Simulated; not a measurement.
SiGe₃ in space group I4/mmm (No. 139; Si on 2a, Ge on 4d, Ge on 2b) at seven volumes, plane-wave PAW LDA, shape and atoms relaxed at each. One row is withheld.

```csv
V (Å³/atom),P (GPa)
15.796,8.94
16.317,5.57
16.838,2.51
17.358,0.01
17.879,-2.16
18.400,-4.06
18.921,?
```

**Question.** Fit the shown pressures and predict the withheld one.

**Answer.** Third-order Birch–Murnaghan: P = (3/2)B₀(x^(7/2) − x^(5/2))[1 + (3/4)(B′ − 4)(x − 1)] with x = (V₀/V)^(2/3). Least squares on the six rows gives V₀ = 17.362 Å³/atom, B₀ = 78.47 GPa, B′ = 4.00. At V = 18.921, x = 0.9443 and P = -5.68 GPa. The run itself gave -5.65 GPa.

The first step of the workflow began from a Materials Project structure, measured or hypothetical; the Crystallography Open Database copy checked does not list it. Its standing as an ambient phase is unchecked. The cell was relaxed with LDA under the symmetry of its start. At this level the phase is dynamically unstable (imaginary phonons). Its formation energy is also positive at this level. With imaginary phonons the cell is not even metastable: the curve describes a structure held by its symmetry.

Potentials: the later of the program's two PAW sets.
